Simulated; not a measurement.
SiRu$_{2}$, in the lowest of the structures calculated here: Pnma (No. 62), oP12; a = 5.2349 Å, b = 3.9914 Å, c = 7.3872 Å, α = β = γ = 90.00°; Si 4c (0.198, 0.750, 0.401); Ru 4c (0.484, 0.250, 0.213); Ru 4c (0.168, 0.750, 0.064). Level of theory: PBEsol (plane waves to 420 eV, PAW, scalar-relativistic). Element references, the lowest calculated here: Ru (P6₃/mmc), Si (Fd-3m).

**Question.** Estimate the formation energy of this Pnma form of SiRu2 from the elements that PBEsol returns for this input.

**Answer.** -0.43 eV/atom.

Static energies, no anion corrections, no zero-point energy. Values are rounded to 0.01 eV/atom. The compounds carry no spin polarisation.
